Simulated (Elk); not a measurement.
# GdIr3 (Pm-3m): Fourier components of the computed spin density

```
CELL_PARAMETERS angstrom
4.05643 0.00000 0.00000
0.00000 4.05643 0.00000
0.00000 0.00000 4.05643
ATOMIC_POSITIONS crystal
Gd 0.00000 0.00000 0.00000
Ir 0.00000 0.50000 0.50000
Ir 0.50000 0.50000 0.00000
Ir 0.50000 0.00000 0.50000
```

The source of the geometry is a structure from the Materials Project; atoms and cell stay fixed.

Functional, mesh and filling: LDA, 7×7×7 k mesh, Fermi–Dirac smearing of 0.05 eV. Elk is version 11.2.3 with local patches, all-electron APW+lo. Site moments are integrated in spheres about the atoms. Seed fields start moments on Gd1↓. DFT+U: U = 2.5 eV, J = 0.5 eV on Gd f.

Site moments (μB): Gd1 -6.94, Ir2 0.04, Ir3 0.04, Ir4 0.04. Cell moment -6.90 μB.

F_M is the Fourier component of the spin density over the cell (no orbital part, no thermal factor), F_c that of the electron density; indices refer to the reciprocal vectors of the cell shown.

| h k l | equivalent reflections | sin θ/λ (1/Å) | size of F_M (μB/cell) | size of F_c (e/cell) |
| --- | --- | --- | --- | --- |
| 0 0 0 | 1 | 0.000 | 6.901 | 295.00 |
| -1 0 0 | 6 | 0.123 | 6.350 | 13.21 |
| 1 -1 0 | 12 | 0.174 | 5.723 | 12.91 |
| -1 -1 -1 | 8 | 0.213 | 5.113 | 243.63 |
| 0 0 -2 | 6 | 0.247 | 4.676 | 233.76 |
| -1 -2 0 | 24 | 0.276 | 4.342 | 11.99 |
| 1 -2 1 | 24 | 0.302 | 3.988 | 11.61 |
| 0 2 -2 | 12 | 0.349 | 3.387 | 206.25 |
| 0 -3 0 | 6 | 0.370 | 3.131 | 11.04 |
| -1 2 -2 | 24 | 0.370 | 3.127 | 11.25 |
| 3 1 0 | 24 | 0.390 | 2.900 | 11.23 |
| 1 -3 1 | 24 | 0.409 | 2.694 | 191.89 |
| -2 2 2 | 8 | 0.427 | 2.515 | 187.80 |
| -3 2 0 | 24 | 0.444 | 2.332 | 10.75 |
| -3 1 2 | 48 | 0.461 | 2.169 | 10.69 |
| 0 -4 0 | 6 | 0.493 | 1.875 | 173.99 |
| 2 -2 -3 | 24 | 0.508 | 1.760 | 10.22 |
| 4 -1 0 | 24 | 0.508 | 1.761 | 10.34 |
| 1 1 4 | 24 | 0.523 | 1.642 | 10.00 |
| -3 0 -3 | 12 | 0.523 | 1.626 | 9.81 |
| -1 -3 3 | 24 | 0.537 | 1.547 | 165.36 |
| 0 -2 -4 | 24 | 0.551 | 1.440 | 162.85 |
| -1 -4 2 | 48 | 0.565 | ? | 9.62 |
| -3 -2 -3 | 24 | 0.578 | 1.250 | ? |
| 4 2 2 | 24 | 0.604 | ? | 153.69 |
| 3 0 4 | 24 | 0.616 | 1.041 | 9.43 |

Task: Fill in "size of F_M (μB/cell)" for the row "-1 -4 2".

Result: 1.336.

Task: What belongs in the row "-3 -2 -3", column "size of F_c (e/cell)"?

Result: 9.51.

Task: Give the missing entry: row "4 2 2", column "size of F_M (μB/cell)".

Result: 1.109.

Task: One atom carries nearly all of the moment. What form factor |F_M|/|F_M(000)| does (0 0 -2) give?

Result: 0.68 at sin θ/λ = 0.247 1/Å.

Elk makes no search for lower states. Spin–orbit coupling is left out although heavy atoms are present. With open f shells a run can end in a state that isn't the lowest. These are results for the start and cell typed. The real compound can order otherwise, in a larger cell, or not at all, since semilocal functionals at zero temperature often overstate magnetism.

Timing: the Elk run behind this (4 atoms in its input) took 3.2 min on 2 threads of Arm Neoverse N1. Launch command: `OMP_NUM_THREADS=2 elk`. The host was shared, so the time is rough.
